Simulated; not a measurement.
Given:

ZnCd₃S₄:
```cif
data_Cd3S4Zn
_chemical_formula_sum 'Zn1 Cd3 S4'
_space_group_name_H-M_alt 'P 1'
_space_group_IT_number 1
_cell_length_a 5.70461
_cell_length_b 5.70461
_cell_length_c 5.70461
_cell_angle_alpha 90.000
_cell_angle_beta 90.000
_cell_angle_gamma 90.000
loop_
_space_group_symop_operation_xyz
  'x, y, z'
loop_
_atom_site_label
_atom_site_type_symbol
_atom_site_fract_x
_atom_site_fract_y
_atom_site_fract_z
_atom_site_occupancy
Zn1 Zn 0.00000 0.00000 0.00000 1
Cd1 Cd 0.00000 0.50000 0.50000 1
Cd2 Cd 0.50000 0.00000 0.50000 1
Cd3 Cd 0.50000 0.50000 0.00000 1
S1 S 0.76317 0.76317 0.23683 1
S2 S 0.76317 0.23683 0.76317 1
S3 S 0.23683 0.23683 0.23683 1
S4 S 0.23683 0.76317 0.76317 1
```

This is the PBEsol-relaxed structure.

**Question.** All from plane-wave PAW PBEsol, unless another level is named. Predict the static dielectric constant ε0 (ions relaxed, cell fixed).

**Answer.** 9.75.

**Question.** Next, the Born charges (a third of the trace)?

**Answer.** Zn +2.03, Cd +2.15, S -2.12 e.

**Question.** And the electronic dielectric constant ε∞ (DFPT)?

**Answer.** 6.36.

Space group P-43m. The first step of the workflow began from a Materials Project structure, measured or hypothetical; the Crystallography Open Database copy checked does not list it. With Zn and Cd taken as one species the cell is close to the higher symmetry F-43m, so it may be an ordered model of a mixed-site phase. Whether it is the stable phase at ambient conditions was not checked. The PBEsol relaxation kept the symmetry of its start; of distortions, only those at the zone centre were tested. Scalar-relativistic: spin–orbit coupling is off unless named, which matters more the heavier the elements.

Potentials: the later of the program's two PAW sets.
